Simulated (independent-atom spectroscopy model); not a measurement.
## K₂DyAgCl₆: electron backscattering and penetration

Material: K₂DyAgCl₆, density 3.024 g/cm³ (from a DFT-relaxed cell). Monte Carlo simulation with 6000 electron tracks, free-atom Dirac elastic cross sections and the Joy-Luo stopping power; no straggling, secondaries or channelling.

Beam tilt 0° from the normal.

| beam (keV) | backscatter coefficient | mean exit energy / beam energy | depth holding 99 % of tracks (nm) | median deposition depth (nm) | radius holding 90 % of exits (nm) |
| --- | --- | --- | --- | --- | --- |
| 3 | 0.30 | 0.70 | 150 | 48 | 76 |
| 15 | 0.32 | 0.70 | 1900 | 580 | 1000 |
| 20 | 0.32 | 0.71 | 3000 | 950 | 1700 |

Run: 1.4 s of CPU time on 1 thread of Intel(R) Xeon(R) Processor @ 2.60GHz (shared host), peak memory 0.87 GiB.
